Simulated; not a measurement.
## Trial inputs on LiHfSe$_{2}$

The reference input for the program (plane-wave DFT with PAW):

```yaml
crystal:
  lattice:
    - [3.7059775173, 0.0, 0.0]
    - [-1.8529887587, 3.2094706758, 0.0]
    - [0.0, 0.0, 6.5995639705]
  atoms:
    - { symbol: Li, position: [0.0, 0.0, 0.5] }
    - { symbol: Hf, position: [0.0, 0.0, 0.0] }
    - { symbol: Se, position: [0.33333333, 0.66666667, 0.24830339] }
    - { symbol: Se, position: [0.66666667, 0.33333333, 0.75169661] }
basis:
  ecutwfc: 420
kpoints:
  mp_grid: { grid: [6, 6, 2] }
hamiltonian:
  xc: pbe
scf:
  occupations: { method: gaussian, width: 0.1 }
output:
  forces: true
  stress: true
  eigenvalues: true
```

Command:

```bash
dft run input.yaml --threads 1 --pin off --max-ram 1331MiB --backend cpu --events-out ev --progress --plain --runs-dir out
```

The run converges in 6 SCF iterations on 14 irreducible k-points: pressure 1.47 GPa, largest force 0.277 eV/Å, no gap.

The inputs are trials, many of them unsound on purpose. Their numbers show the effect of the settings and aren't properties of the material. Each trial's input is given as a difference from the reference's; energies are extrapolated to zero smearing where there is one, and pressure is positive in compression.

Trial 1:

```diff
 crystal:
   atoms:
-    - { symbol: Hf, position: [0.0, 0.0, 0.0] }
+    - { symbol: Hf, position: [0.0, 0.0, 0.0], spin: 0.1 }
 kpoints:
-  mp_grid: { grid: [6, 6, 2] }
+  mp_grid: { grid: [3, 3, 1] }
 hamiltonian:
+  dispersion: d4
 scf:
-  occupations: { method: gaussian, width: 0.1 }
+  occupations: { method: fermi_dirac, width: "100 K" }
+  lower_state_search: standard
+  mixing: { beta: 0.042 }
+  initial_density: { chi_scale: 0, normalization: atom }
+  max_iter: 97
 output:
+  populations: true
+magnetization:
+  spin_polarized: true
+  magnetic_field: 1
```

The run converges in 44 SCF iterations on 4 irreducible k-points: pressure -0.16 GPa, largest force 0.241 eV/Å, no gap, cell moment 0.33 μB (in the typed magnetic field).

Trial 2:

```diff
 hamiltonian:
-  xc: pbe
+  xc: blyp
 scf:
+  mixing: { beta: 0.1, ndim: 12, preconditioner: ldos }
+  max_iter: 94
```

The run converges in 8 SCF iterations on 14 irreducible k-points: pressure 5.50 GPa, largest force 0.429 eV/Å, no gap. Forces of BLYP on these PAW sets can be off by 10 %.

Wall time of the runs with 4 atoms in the input: BLYP single point, 4.5 s; PBE single point, 5.3 s; PBE+D4 single point, 28 s. They ran on one thread (processor not recorded). Each time covers all that its run computed. The program was a development build.
